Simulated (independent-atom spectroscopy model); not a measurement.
Simulated ion backscattering from a thin film (Rutherford cross sections with L'Ecuyer screening, mean atomic weights, no energy loss or resonances); ideal resolution, and atoms about as light as the ion give no peak. Conditions: 2 MeV ⁴He ions, scattering angle 120°.

**Question.** Which composition gives this spectrum?

```
energy (keV)  relative intensity
        1780                50.5
        1899               100.0
```

In this model the signal per atom, relative to the largest, is 0.253 for the peak at 1780, 1.00 for the peak at 1899.

A. ThRh₃
B. ThRh₂
C. ThRh
D. Th₇Rh₃

**Answer.** B. Assignments: 1780 Rh, 1899 Th. Intensity over signal per atom gives Rh 50.5/0.253 ≈ 200, Th 100.0/1.00 ≈ 100, in the ratio 2 : 1.
